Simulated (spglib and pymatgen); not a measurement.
MoAs$_{2}$ structure problem

The cell below is in an arbitrary setting: basis, origin, orientation and order of atoms are not standard.

```
MoAs2
1.0
    5.27068     0.00000     6.75334
   -3.79927     0.00000     6.75334
    0.00000    -3.32459     0.00000
As Mo
8 4
Direct
  0.36531   0.79599   0.52961
  0.05951   0.89147   0.02961
  0.81673   0.70774   0.52961
  0.86531   0.29599   0.02961
  0.31673   0.20774   0.02961
  0.10809   0.47972   0.52961
  0.55951   0.39147   0.52961
  0.60809   0.97972   0.02961
  0.30838   0.54543   0.02961
  0.80838   0.04543   0.52961
  0.61644   0.64203   0.02961
  0.11644   0.14203   0.52961
```

**Question.** Reduce this cell to its standard setting and name the space group.

**Answer.** Monoclinic, point group 2/m, Pearson symbol mS12; the primitive cell holds 6 atoms. Sites, in one of the equivalent choices of origin:

Space group C2/m (No. 12); a = 9.0700 Å, b = 3.3246 Å, c = 7.7487 Å, α = 90.00°, β = 119.36°, γ = 90.00°

```tsv
atom	site	symmetry	x	y	z
Mo	4i	m	0.3460	0.0000	0.2977
As	4i	m	0.1457	0.5000	0.0317
As	4i	m	0.0971	0.0000	0.3948
```

Structure: Materials Project mp-1337, relaxed with DFT. By spglib and pymatgen, symprec 0.01 Å.
